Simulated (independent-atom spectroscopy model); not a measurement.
**X-ray reflectivity of ZnSe / GaAs**

Calculated: specular X-ray reflectivity by Parratt recursion with Névot-Croce roughness and Henke factors; no beam divergence or background; θ is the grazing angle of incidence, not 2θ. Photon energy 8047.8 eV; layers from the top.

```
layer  density (g/cm³)  thickness (nm)  roughness of its top (nm)
 ZnSe             4.95            11.2                       0.72
 GaAs             5.32       substrate                       0.43
```

```
θ (°)  log₁₀ R
  0.1    -0.01
 0.15    -0.02
  0.2    -0.02
 0.25    -0.04
  0.3    -0.13
 0.35    -1.17
  0.4    -1.49
 0.45    -1.70
  0.5    -1.93
 0.55    -2.20
  0.6    -2.47
 0.65    -2.71
  0.7    -2.87
 0.75    -2.97
  0.8    -3.06
 0.85    -3.19
  0.9    -3.37
 0.95    -3.58
    1    -3.79
 1.05    -3.93
  1.1    -4.00
 1.15    -4.05
  1.2    -4.13
 1.25    -4.27
  1.3    -4.45
 1.35    -4.68
  1.4    -4.88
 1.45    -4.98
  1.5    -5.00
 1.55    -5.03
  1.6    -5.11
 1.65    -5.27
  1.7    -5.49
 1.75    -5.77
  1.8    -5.99
 1.85    -6.03
  1.9    -5.99
 1.95    -6.00
    2    -6.09
 2.05    -6.27
  2.1    -6.57
 2.15    -6.98
  2.2    -7.25
 2.25    -7.13
  2.3    -6.99
 2.35    -6.97
  2.4    -7.07
 2.45    -7.30
  2.5    -7.72
 2.55    -8.47
```

The reflectivity stays below one half from 0.35° on. Away from its ends the grid shows 2 minima deeper than 0.02 in log₁₀ R, and log₁₀ R is -8.5 at 2.55°.
